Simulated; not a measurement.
hypothetical Pt (diamond)

```yaml
crystal:
  lattice:
    - [0.00000, 2.84413, 2.84413]
    - [2.84413, 0.00000, 2.84413]
    - [2.84413, 2.84413, 0.00000]
  atoms:
    - { symbol: Pt, position: [0.25000, 0.25000, 0.25000] }
    - { symbol: Pt, position: [0.00000, 0.00000, 0.00000] }
```

Equation-of-state scan: isotropic scaling of the cell above, V₀ being its volume. Symmetry pins the atoms to their sites.

Computed with PBEsol (plane waves to 420 eV, PAW, scalar-relativistic). k mesh 14×14×14 (Γ-centred), Fermi-Dirac smearing 0.05 eV. The energy includes the smearing's −TS. Stress and pressure are positive under compression. Pt is run without spin polarisation. Pt was placed on the diamond prototype; in this space group it isn't among the measured cells at hand, so it is a hypothetical phase, unless it forms under other conditions; the measured ambient cells at hand have space group No. 225. Pt was relaxed with its symmetry unable to fall. Spin-orbit coupling is left out, though Pt is heavy. The zero of ΔE is the relaxed starting cell. The last digit holds for this mesh only.

| V (Å³/atom) | ΔE (meV/atom) |
|---|---|
| 20.706 | 121.9 |
| 21.281 | 64.7 |
| 21.856 | 27.2 |
| 22.431 | withheld |
| 23.006 | 0.0 |
| 23.581 | 5.8 |
| 24.157 | 21.9 |
| 24.732 | 47.0 |
| 25.307 | 79.5 |

### Question
Fit a third-order Birch-Murnaghan form (E₀, V₀, B₀, B₀′ free) to the given rows and predict ΔE at V = 22.431.

### Answer
Least squares on the 8 given rows: ΔE = E₀ + (9V₀B₀/16)·y²·[2 + (B₀′ − 4)y], y = (V₀/V)^(2/3) − 1, with V₀ = 23.007 Å³/atom, B₀ = 135.7 GPa (160.2 GPa = 1 eV/Å³; the term in eV is multiplied by 1000), B₀′ = 5.38, E₀ = 0.01 meV/atom; root-mean-square residual 0.03 meV/atom. At 22.431 the fit gives 6.5 meV/atom; the calculation gives 6.5 meV/atom, the same to the digits shown. For the pressure the fit gives 3.7 GPa against the computed 3.7 GPa.

(Under strain, the slope of the energy per volume gives the stress and its curvature an elastic modulus.)
